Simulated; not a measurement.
# Is this La2S stable against decomposition?

Method: DFT PBE, scalar-relativistic, plane waves, PAW. All cells share a 420 eV cutoff and Γ-centred k meshes spaced at most about 0.3 Å⁻¹ (about 0.25 or finer for metals, 2π included). No spin polarisation.

The zero of energy is the elements' standard structures at the same level; no fitted shifts are applied.

Temperature and zero-point effects are left out. In LaS Fm-3m an odd number of electrons in the primitive cell allows no gap without spin; a larger cell or a magnetic state could open one. The reference form of S is held partly by dispersion forces, which this level lacks.

The competitors are the elements and 5 reference phases of this chemical system (from databases or known types: La10S19, La2S3, La3S4, LaS, LaS2), relaxed at the same level; other known phases may be missing.

The candidate was reached from: Ag2Hg type (P-3m1).

```
La S
1.0
     4.08070    0.00000    0.00000
    -2.04035    3.53399    0.00000
     0.00000    0.00000    6.82185
La S
2 1
Cartesian
  0.0000 2.3560 5.1502
  2.0404 1.1780 1.6717
  0.0000 0.0000 0.0000
```

Question: Into what would it decompose?

Answer: Its formation energy is -1.265 eV/atom. The lowest competing mixture at this composition is this:

```tsv
phase	space group	source	share of atoms	ΔE_f (eV/atom)
La	-	element	0.3333	0.000
LaS	Fm-3m (No. 225)	Materials Project	0.6667	-2.173
```

The mixture lies at -1.449 eV/atom, and the candidate lies 184 meV/atom above it (183 meV/atom from unrounded values). The candidate matches no cell in the subsets of the Crystallography Open Database and the Materials Project at hand. It is metastable at best. Whether it is a true minimum wasn't tested by phonons. It has the anti-cadmium iodide type.
